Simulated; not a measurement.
TiN (rock salt)

```
CELL_PARAMETERS angstrom
      0.00000     2.10202     2.10202
      2.10202     0.00000     2.10202
      2.10202     2.10202     0.00000
ATOMIC_POSITIONS crystal
  Ti 0.00000 0.00000 0.00000
  N  0.50000 0.50000 0.50000
```

E(V) scan at fixed shape, V₀ the volume above. Symmetry pins the atoms to their sites.

Computed with PBEsol (plane waves to 420 eV, PAW, scalar-relativistic). k mesh 19×19×19 (Γ-centred), Fermi-Dirac smearing 0.05 eV. E stands for the smeared free energy. Compression counts positive. The relaxation of TiN began in Pnma and ended in this group. TiN is run without spin polarisation. TiN was relaxed with its symmetry unable to fall. ΔE is measured from the relaxed starting cell. The last digit holds for this mesh only.

```
V (Å³/atom)  ΔE (meV/atom)
-----------  -------------
7.802                301.2
8.173                156.4
8.545                 64.3
8.916                 14.9
9.288                  0.0
9.659                 13.0
10.031            withheld
10.402               102.7
10.774               171.5
```

Question: Fit a third-order Birch-Murnaghan form (E₀, V₀, B₀, B₀′ free) to the given rows and predict ΔE at V = 10.031.

Answer: Least squares on the 8 given rows: ΔE = E₀ + (9V₀B₀/16)·y²·[2 + (B₀′ − 4)y], y = (V₀/V)^(2/3) − 1, with V₀ = 9.287 Å³/atom, B₀ = 299.7 GPa (160.2 GPa = 1 eV/Å³; the term in eV is multiplied by 1000), B₀′ = 4.25, E₀ = 0.04 meV/atom; root-mean-square residual 0.09 meV/atom. At 10.031 the fit gives 48.7 meV/atom; the calculation gives 48.7 meV/atom, the same to the digits shown. For the pressure the fit gives -19.6 GPa against the computed -19.6 GPa.

(A scan under strain: stresses follow from slopes of the energy per volume, elastic moduli from its curvatures.)
